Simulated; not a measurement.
A starting guess for GaAs:

```
CELL_PARAMETERS angstrom
      0.00000     2.55294     2.55294
      2.55294     0.00000     2.55294
      2.55294     2.55294     0.00000
ATOMIC_POSITIONS crystal
  As 0.00000 0.00000 0.00000
  Ga 0.50000 0.50000 0.50000
```

Question: What pressure does r²SCAN in a plane-wave PAW code find here?

Answer: 14.3 GPa.

Question: Cell and atoms are relaxed under the start's symmetry. What changes?

Answer: The volume grows by 13.6 % and the energy changes by -90 meV/atom; space group Fm-3m. Structure at the end of this first relaxation, on a coarse k-mesh:
```
CELL_PARAMETERS angstrom
      0.00000     2.66399     2.66399
      2.66399     0.00000     2.66399
      2.66399     2.66399     0.00000
ATOMIC_POSITIONS crystal
  As 0.00000 0.00000 0.00000
  Ga 0.50000 0.50000 0.50000
```

The start of the workflow was typed in or built on a structure type; neither database checked (COD, Materials Project) lists it. It is not the phase usual at ambient conditions (space group No. 216). The r²SCAN relaxation kept the symmetry of its start; whether a distortion lowers the energy is not shown.

Potentials: the earlier of the program's two PAW sets. The files were generated under PBE; for other functionals the program regenerates the frozen cores, and for LDA and PBEsol the local potential too.
